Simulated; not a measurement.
According to plane-wave PAW PBEsol, SiBCN in the trigonal phase (R3m; B on 3a, N on 3a, Si on 3a, C on 3a) relaxes to a = 2.830 Å, c = 13.926 Å. B has 4 nearest neighbours from 1.68 Å (tetrahedral); N has 4 nearest neighbours from 1.73 Å (tetrahedral); Si has 4 nearest neighbours from 1.79 Å (tetrahedral); C has 4 nearest neighbours from 1.68 Å (tetrahedral). Against the elements it lies at -0.45 eV/atom, with no fitted shifts.

It is gapped at this level: 0.14 eV (indirect). The valence maximum lies at Γ and the conduction minimum at F (3 equivalent valleys). The screened hybrid HSE06 puts the gap at 1.17 eV. Electrons at the band edge weigh 0.26, 0.31, 0.61 mₑ (principal values).

The relaxed-ion elastic constants in GPa are C11 = 632, C12 = 116, C13 = 92.3, C14 = -62.5, C33 = 552, C44 = 180. The elastic constants imply a Debye temperature near 1310 K. Perturbation theory gives ε∞ = 6.13 (xx = yy), 6.70 (zz). Letting the ions move raises it to ε0 = 10.3 (xx = yy), 12.1 (zz). Born charges are B +1.54, N -2.61, Si +3.13, C -2.06 e. Without the LO–TO term the highest mode at Γ lies at 973 cm⁻¹.

The start of the workflow was typed in or built on a structure type; neither database checked (COD, Materials Project) lists it. Its standing as an ambient phase is unchecked. The cell was relaxed with PBEsol under the symmetry of its start; whether a distortion lowers the energy is not shown. The volume moved by -19 % from the start of the relaxation. The references are the lowest solids computed at this level, not always the standard phases (solids in place of the gases).

Potentials: the earlier of the program's two PAW sets. The files were generated under PBE; for other functionals the program regenerates the frozen cores, and for LDA and PBEsol the local potential too.
